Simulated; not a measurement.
Data:

PbI₂:
```
CELL_PARAMETERS angstrom
      2.33708     1.34932     7.88105
     -2.33708     1.34932     7.88105
      0.00000    -2.69863     7.88105
ATOMIC_POSITIONS crystal
  Pb 0.00000 0.00000 0.00000
  I  0.74531 0.74531 0.74531
  I  0.25469 0.25469 0.25469
```

This is the PBE-relaxed structure.

Q: All from PBE (plane waves, PAW), unless another level is named. Give the hole effective mass.

A: 0.58, 2.2, 6.3 mₑ (principal values).

Q: And the formation energy from the elements (no fitted shifts)?

A: -0.67 eV/atom.

Q: Give the conduction-band minimum.

A: at T.

Space group R-3m. The first step of the workflow began from a Materials Project structure, measured or hypothetical; the Crystallography Open Database files this formula in space group No. 166, but the cells were not matched. It is not the phase usual at ambient conditions (space group No. 164). Symmetry was held in the PBE relaxation; its stability against distortions is not shown here. The volume lies over 15 % above that of the usual cell of this phase: another minimum, or an error of the functional. A crystal of weakly bound layers computed without a dispersion correction: the cell and the soft elastic constants depend strongly on that. The references are the lowest solids computed at this level, not always the standard phases. Scalar-relativistic: spin–orbit coupling is off unless named, which matters more the heavier the elements.

Potentials: the later of the program's two PAW sets.

Edges and masses are those of Kohn–Sham bands, whose gap is no quasiparticle gap.
